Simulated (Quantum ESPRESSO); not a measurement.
GeS$_{2}$ has the tetragonal space group P4₂/nmc, origin choice 1 (No. 137), Pearson symbol tP6. Cell: a = b = 3.4883 Å, c = 10.8260 Å, α = β = γ = 90.00°. S on 4d has 2 Ge at 2.251 Å (bent). Ge on 2b is surrounded by 4 S at 2.251 Å (tetrahedral). (Neighbours: up to the widest gap in distance over summed covalent radii, below 1.35, at either atom.)

Cell and atoms were relaxed with PBE+D3(BJ) from Materials Project entry mp-1071032, within its symmetry.

What does PBE (stringent potentials; Quantum ESPRESSO, PseudoDojo norm-conserving, 124 Ry, no spin-orbit coupling) give for the electronic structure near the Fermi level?

The PBE gap is indirect, 1.04 eV, from 80 % of the way from Z to R to Γ; the smallest direct gap is 1.23 eV. Spin-orbit splittings are left out.

The structure is a Materials Project entry; no match was found in the copy of COD used, and its stability was not checked.
